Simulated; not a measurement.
Ni (fcc (Cu type)), relaxed and computed with several functionals (plane waves, PAW). Much of their spread follows the volume that each gives.

| functional | V (Å³/atom) | K_Hill (GPa) |
|---|---|---|
| PBEsol | 10.38 | ? |
| LDA | 10.04 | 254 |
| PBE | 10.89 | 199 |
| r²SCAN+D4 | 10.43 | 225 |
| PBE+D3(BJ) | 10.52 | 219 |
| r²SCAN | 10.52 | 218 |

Fit a straight line to ln K against ln V and predict the withheld value.

Least squares on the 5 shown rows: ln K = -3.02 × ln V + (12.498), with a scatter below 1 %. For PBEsol this gives 229. The run itself gave 230, within 1 % of the prediction.

Spin orders computed, not proven ground states: Ni, fcc (Cu type) with PBEsol ferromagnetic; Ni, fcc (Cu type) with LDA ferromagnetic; Ni, fcc (Cu type) with PBE ferromagnetic; Ni, fcc (Cu type) with r²SCAN+D4 ferromagnetic; Ni, fcc (Cu type) with PBE+D3(BJ) ferromagnetic; Ni, fcc (Cu type) with r²SCAN ferromagnetic. All cells were relaxed under the symmetry of their starts (and spin orders); stability against distortions was not tested throughout.

Potentials: the later of the program's two PAW sets.

The program is a plane-wave DFT code.
